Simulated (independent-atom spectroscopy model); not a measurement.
## X-ray reflectivity of MgF₂ / HfN / MoSe₂ / GaAs

Calculated: specular X-ray reflectivity by Parratt recursion with Névot-Croce roughness and Henke factors; no beam divergence or background; θ is the grazing angle of incidence, not 2θ. Photon energy 17479.3 eV; layers from the top.

```
layer  density (g/cm³)  thickness (nm)  roughness of its top (nm)
 MgF₂              2.8            25.3                       0.23
  HfN            13.65             3.3                        0.9
MoSe₂             5.95            3.62                       0.56
 GaAs             5.32       substrate                       0.74
```

(θ (°), log₁₀ R): (0.060, 0.00), (0.070, 0.00), (0.080, 0.00), (0.090, 0.00), (0.100, 0.00), (0.110, -0.01), (0.120, -0.03), (0.130, -0.13), (0.140, -0.09), (0.150, -0.14), (0.160, -0.25), (0.170, -0.46), (0.180, -0.62), (0.190, -0.59), (0.200, -0.56), (0.210, -0.61), (0.220, -0.75), (0.230, -0.95), (0.240, -1.11), (0.250, -1.11), (0.260, -1.06), (0.270, -1.06), (0.280, -1.14), (0.290, -1.30), (0.300, -1.50), (0.310, -1.63), (0.320, -1.61), (0.330, -1.55), (0.340, -1.54), (0.350, -1.62), (0.360, -1.79), (0.370, -2.01), (0.380, -2.17), (0.390, -2.15), (0.400, -2.07), (0.410, -2.04), (0.420, -2.11), (0.430, -2.28), (0.440, -2.55), (0.450, -2.80), (0.460, -2.79), (0.470, -2.66), (0.480, -2.59), (0.490, -2.65), (0.500, -2.84), (0.510, -3.19), (0.520, -3.66), (0.530, -3.65), (0.540, -3.35), (0.550, -3.22)

The reflectivity stays below one half from 0.17° on. Away from its ends the grid shows 7 minima deeper than 0.02 in log₁₀ R, and log₁₀ R is -3.2 at 0.55°.
